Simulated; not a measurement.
SnSe2:
```
CELL_PARAMETERS angstrom
      1.91945     1.10819     5.69688
     -1.91945     1.10819     5.69688
      0.00000    -2.21639     5.69688
ATOMIC_POSITIONS crystal
  Sn 0.00083 0.00083 0.00083
  Se 0.76759 0.76759 0.76759
  Se 0.56488 0.56488 0.56488
```

Relaxed with PBE+D3(BJ). Special points in fractions of this cell's reciprocal vectors: Γ (0.000, 0.000, 0.000); T (0.500, 0.500, 0.500); H2 (0.808, 0.192, 0.500); H0 (0.500, -0.192, 0.192); L (0.500, 0.000, 0.000); S0 (0.346, -0.346, 0.000); S2 (0.654, 0.000, 0.346); F (0.500, 0.000, 0.500).

Question: List the band energies nearest the Fermi level at these points for DFT-PBE+D3(BJ) with PAW potentials.

Answer: In eV from the Fermi level; about four levels below and three above (degenerate sets whole), none deeper than 8.9 eV; points with the same levels are listed once.

```csv
k,below,above
Γ,-1.15 -1.15 -0.86 -0.74,3.70 3.70 4.26
T,-1.83 -1.83 -0.31 -0.31,1.53 2.98 3.41 3.41
H2,-4.35 -3.92 -2.29 -1.31,0.70 2.06 5.39
L,-3.50 -2.38 -2.18 -2.12,0.30 1.57 4.10
S0,-4.83 -3.33 -2.93 -0.94,0.42 2.54 4.98
F,-3.50 -3.28 -2.21 -0.59,0.78 2.65 3.45
```

Space group R3m. The cell is a constructed one: a structure type filled with these elements; neither database checked (COD, Materials Project) lists it. COD files the formula under space group No. 164, 217, so this cell is another polymorph or a model. Whether it is the stable phase at ambient conditions was not checked. The PBE+D3(BJ) relaxation kept the symmetry of its start; whether a distortion lowers the energy is not shown. Scalar-relativistic: spin–orbit coupling is off unless named, which matters more the heavier the elements.

Potentials: the earlier of the program's two PAW sets.
